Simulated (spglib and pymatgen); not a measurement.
Space group P4/nmm, origin choice 1 (No. 129); a = b = 4.5399 Å, c = 7.4954 Å, α = β = γ = 90.00°

| atom | site | symmetry | x | y | z |
|---|---|---|---|---|---|
| Ba | 2c | 4mm | 0.5000 | 0.0000 | 0.1916 |
| Br | 2c | 4mm | 0.0000 | 0.5000 | 0.3504 |
| F | 2a | -4m2 | 0.0000 | 0.0000 | 0.0000 |

**Question.** What layers does a cut along (101) meet, and what is the surface unit cell?

**Answer.** Surface mesh 4.540 Å × 8.763 Å, angle 90.0°, area 39.78 Å². The stacking repeats (up to a lateral shift) every 3.883 Å. Layers (atoms within 0.1 Å grouped), per mesh:

| layer | height (Å) | atoms | gap to next (Å) |
|---|---|---|---|
| 1 | 0.00 | Br | 0.58 |
| 2 | 0.58 | F | 0.74 |
| 3 | 1.33 | Ba | 0.45 |
| 4 | 1.78 | Ba | 0.74 |
| 5 | 2.52 | F | 0.58 |
| 6 | 3.10 | Br | 0.78 |

Coordinates from mp-23070 of the Materials Project (computed, not measured). (spglib and pymatgen; tolerance 0.01 Å.)
